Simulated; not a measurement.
Input:

OsC in space group P-6m2 (No. 187; Os on 1a, C on 1f), a = b = 2.9168 Å, c = 2.7062 Å, α = β = 90.00°, γ = 120.00°.

This is the PBEsol-relaxed structure.

**Question.** All from PBEsol (plane waves, PAW), unless another level is named. Predict the electronic character.

**Answer.** metallic (no gap).

**Question.** Give the density of states at the Fermi level.

**Answer.** 0.50 states/eV per atom (mean over ±0.08 eV).

**Question.** What about the formation energy from the elements (no fitted shifts)?

**Answer.** 0.83 eV/atom.

**Question.** Next, the gap with spin–orbit coupling?

**Answer.** none (metallic).

A made-up cell: these elements were put on the sites of a structure type; neither database checked (COD, Materials Project) lists it. Whether it is the stable phase at ambient conditions was not checked. The PBEsol relaxation kept the symmetry of its start; whether a distortion lowers the energy is not shown. No spin polarisation was allowed. The references are the lowest solids computed at this level, not always the standard phases. Scalar-relativistic: spin–orbit coupling is off unless named, which matters more the heavier the elements.

Potentials: the earlier of the program's two PAW sets. The files were generated under PBE; for other functionals the program regenerates the frozen cores, and for LDA and PBEsol the local potential too.
